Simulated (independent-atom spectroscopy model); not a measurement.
**Electron backscattering and penetration of Ta₂Sn₂O₇**

Material: Ta₂Sn₂O₇, density 7.652 g/cm³ (from a DFT-relaxed cell). Monte Carlo simulation with 6000 electron tracks, free-atom Dirac elastic cross sections and the Joy-Luo stopping power; no straggling, secondaries or channelling.

Beam tilt 45° from the normal.

```
beam (keV)  backscatter coefficient  mean exit energy / beam energy  depth holding 99 % of tracks (nm)  median deposition depth (nm)  radius holding 90 % of exits (nm)
         3                     0.45                            0.73                                 66                            17                                 36
         7                     0.48                            0.75                                220                            60                                130
        10                     0.47                            0.76                                390                           110                                220
```

Run: 0.58 s of CPU time on 1 thread of Intel(R) Xeon(R) Processor @ 2.60GHz (shared host), peak memory 0.87 GiB.
